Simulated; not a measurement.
Task: Each is relaxed and computed with an electronic-structure code at the r²SCAN level (PAW). Which is the only metal?
A) Si3N4, Fd-3m (Si on 16c, Si on 8b, N on 32e)
B) YSi2, P6/mmm (Y on 1a, Si on 2d)
C) SiO2, rutile
D) SiC, Pnma (Si on 4c, C on 4c)

Result: B, YSi2, P6/mmm (Y on 1a, Si on 2d). YSi2: metal; SiO2: gap 6.51 eV (direct); SiC: gap 3.02 eV (indirect); Si3N4: gap 4.03 eV. Typed or built starts, not in the databases checked: SiC, Pnma (Si on 4c, C on 4c). Not the usual ambient phase: Si3N4, Fd-3m (the high-pressure spinel form); SiO2, rutile; SiC, Pnma (Si on 4c, C on 4c). Relaxed far from the usual cell of the phase: YSi2, P6/mmm (Y on 1a, Si on 2d). All cells were relaxed under the symmetry of their starts (and spin orders); stability against distortions was not tested throughout. Rows with no word on spin ran without spin polarisation. Scalar-relativistic: spin–orbit coupling is off unless named, which matters more the heavier the elements.

Potentials: the later of the program's two PAW sets.
